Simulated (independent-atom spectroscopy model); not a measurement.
Pr₇Ni₃: ion backscattering

Material: Pr₇Ni₃, density 7.031 g/cm³ (from a DFT-relaxed cell). Simulated ion backscattering from a thin film (Rutherford cross sections with L'Ecuyer screening, mean atomic weights, no energy loss or resonances); ideal resolution, and atoms about as light as the ion give no peak.

Conditions: 2 MeV ⁷Li ions, scattering angle 120°.

```csv
energy (keV),assignment,relative intensity,kinematic factor,cross section (b/sr)
1395,Ni,9.6,0.6973,3.97
1722,Pr,100.0,0.8611,17.7
```

Q: How do the shares of the listed intensity compare with the atomic fractions?

A: Pr: 91.2 % of the intensity, 70.0 % of the atoms; Ni: 8.8 % of the intensity, 30.0 % of the atoms. The Rutherford cross section grows roughly as Z².
